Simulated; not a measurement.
A starting guess for Li₂O:

```yaml
crystal:
  lattice:
    - [0.00000, 2.30500, 2.30500]
    - [2.30500, 0.00000, 2.30500]
    - [2.30500, 2.30500, 0.00000]
  atoms:
    - { symbol: O, position: [0.00000, 0.00000, 0.00000] }
    - { symbol: Li, position: [0.25000, 0.25000, 0.25000] }
    - { symbol: Li, position: [0.75000, 0.75000, 0.75000] }
```

### Question
What pressure does plane-wave PAW PBEsol find here?

### Answer
-1.6 GPa.

### Question
Cell and atoms are relaxed under the start's symmetry. What changes?

### Answer
The volume shrinks by 1.9 % and the energy changes by -1 meV/atom; space group Fm-3m. Structure at the end of this first relaxation, on a 9×9×9 k-mesh:
```yaml
crystal:
  lattice:
    - [0.00000, 2.28993, 2.28993]
    - [2.28993, 0.00000, 2.28993]
    - [2.28993, 2.28993, 0.00000]
  atoms:
    - { symbol: O, position: [0.00000, 0.00000, 0.00000] }
    - { symbol: Li, position: [0.25000, 0.25000, 0.25000] }
    - { symbol: Li, position: [0.75000, 0.75000, 0.75000] }
```

The PBEsol relaxation kept the symmetry of its start.

Potentials: the later of the program's two PAW sets.
